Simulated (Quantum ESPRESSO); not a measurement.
# Kohn-Sham bands of WSe$_{2}$ monolayer

```
WSe2
1.0
    3.31993     0.00000     0.00000
   -1.65997     2.87514     0.00000
    0.00000     0.00000    17.32440
W Se
1 2
Direct
  0.66667   0.33333   0.00000
  0.33333   0.66667   0.90405
  0.33333   0.66667   0.09595
```

Materials Project entry mp-1821; symmetrised, unrelaxed at this level. Computed values, not measurements, from PBEsol: Quantum ESPRESSO (norm-conserving PseudoDojo potentials, cutoff 69 Ry, no spin polarisation, no spin-orbit coupling) on a Γ-centred 12×12×1 mesh, then Wannier90. Density: 12×12×1 mesh, cold smearing 0.01 Ry. The layer is cut from the bulk entry, unrelaxed, and repeats every 17.3 Å along c. Spin-orbit coupling is left out although heavy elements are present.

Task: List the Kohn-Sham levels between −8 and 4.5 eV relative to the valence-band maximum at the high-symmetry points, as a band run of pw.x on that density gives them (levels within 2 meV counted together).

Result: 
```tsv
point	k (reciprocal lattice)	levels (eV)
Γ	0.000 0.000 0.000	-6.13, -2.40 (×2), -2.08, -1.27 (×2), -0.26, 2.92 (×2), 3.13 (×2), 4.30
M	0.500 0.000 0.000	-6.31, -5.04, -4.15, -3.01, -2.05, -0.97, -0.96, 2.34, 2.73, 3.71, 4.34, 4.43
K	0.333 0.333 0.000	-5.35, -5.23, -4.34, -3.71, -3.24, -2.26, 0.00, 1.51, 2.89, 3.50
```
